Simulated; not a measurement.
**Relaxing AcP, relaxed from a CuPt-type start to space group Fm-3m (read at 0.02 Å)**

Method: PBEsol, scalar-relativistic; no spin polarisation; PAW, 600 eV, 8×8×8 k-mesh, Gaussian smearing of 0.05 eV. The datasets are the program's generated set soft_2.

The cell came from substitution into a structure type; whether the compound takes it is for experiment to say.

Starting cell:

```yaml
crystal:
  lattice:
    - [2.20507, 1.27310, 3.62113]
    - [-2.20507, 1.27310, 3.62113]
    - [0.00000, -2.54620, 3.62113]
  atoms:
    - { symbol: Ac, position: [0.50000, 0.50000, 0.50000] }
    - { symbol: P, position: [0.00000, 0.00000, 0.00000] }
```

The steps in volume:

| run | level | k-mesh | kind | V (Å³/atom) | P (GPa) | E − E(final) (meV/atom) | gap on the mesh (eV) |
| --- | --- | --- | --- | --- | --- | --- | --- |
| 1 | PBEsol | 6×6×6 | shape and atoms relaxed, volume fixed | 30.50 | -0.8 | – | metal |
| 2 | PBEsol | 6×6×6 | shape and atoms relaxed, volume fixed | 30.12 | 0.0 | – | metal |
| 3 | PBEsol | 8×8×8 | shape and atoms relaxed, volume fixed | 30.12 | 0.0 | 0.0 | metal |

Cell and atoms are those of this level's equilibrium.

The final structure (symmetry read at 0.01 Å). It takes space group Fm-3m (No. 225, cubic). The conventional cell has a = 6.223 Å, b = 6.223 Å, c = 6.223 Å, α = 90.00°, β = 90.00°, γ = 90.00°. Ac (site symmetry m-3m) has 6 P at 3.11 Å as nearest neighbours. Around P (site symmetry m-3m) lie 6 Ac at 3.11 Å. (Shells end 15 % past the nearest neighbour.)

- At the final geometry the gap, band path included, is zero (metallic).
- The equation of state gives B0 = 71 GPa and B0′ = 4.2.
- Against the elements' standard states, run alike and uncorrected, the formation energy is -1.46 eV/atom.
- The runs in the table took roughly 0.7 core-minutes.

**What lies behind the numbers.**

Formal charges Ac³⁺, P³⁻ balance and leave closed shells on every ion, yet the run finds no gap: the anions' valence bands overlap the cations' empty bands by 0.1 eV on the mesh. Semilocal functionals make gaps too small, by up to about 1 eV in such compounds, so the real crystal may have a narrow gap or be a semimetal.

No spin–orbit coupling, a notable omission for heavy elements.
